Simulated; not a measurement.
How far is this NbTe2 from the hull?

The calculation used an electronic-structure code, DFT PBE, scalar-relativistic, plane waves, PAW. All cells share a 420 eV cutoff and Γ-centred k meshes spaced at most about 0.3 Å⁻¹ (about 0.25 or finer for metals, 2π included). Spin is collinear in cells that carry moments; the others ran without spin or lost their moments.

Energies over the elements count from the elements' standard structures at the same level, with no fitted energy shifts.

All energies are static (0 K, no zero-point motion). No dispersion correction is applied, so the spacing and binding between layers, chains or molecules are poorly described (C2/m), and this can change margins and order among such cells. These runs have no spin–orbit coupling, which can matter for Te. The reference form of Te is held partly by dispersion forces, which this level lacks. The magnetic state reached may not be the lowest.

The competitors are the elements and 7 reference phases of this chemical system (from databases or known types: Nb2Te3, Nb3Te, Nb3Te4, Nb5Te4, NbTe, NbTe2, NbTe4), relaxed at the same level; other known phases may be missing.

This is a two-dimensional sheet: the third axis spans vacuum and isn't periodic.

```cif
data_structure
_symmetry_space_group_name_H-M 'P 1'
_symmetry_Int_Tables_number 1
_cell_length_a 3.6910
_cell_length_b 3.6910
_cell_length_c 30.9607
_cell_angle_alpha 90.000
_cell_angle_beta 90.000
_cell_angle_gamma 120.000
_cell_volume 365.28
loop_
_atom_site_label
_atom_site_type_symbol
_atom_site_fract_x
_atom_site_fract_y
_atom_site_fract_z
_atom_site_occupancy
Nb1 Nb 0.00000 0.00000 0.29094 1
Te1 Te 0.66667 0.33333 0.23121 1
Te2 Te 0.66667 0.33333 0.35068 1
```

Task: Where does it stand against these competitors?

Result: Not the lowest form: another structure of the same formula lies lower. Its formation energy is -0.428 eV/atom. The lowest competing phase at this composition is this:

| phase | space group | source | share of atoms | ΔE_f (eV/atom) |
| --- | --- | --- | --- | --- |
| NbTe2 | C2/m (No. 12) | COD | 1.0000 | -0.462 |

The candidate lies 34 meV/atom above this phase. Checks: imaginary modes on a 3×3×1 q mesh (to 38i cm⁻¹). So it is a saddle point, neither stable nor metastable. It carries parallel moments up to 0.4 μB.
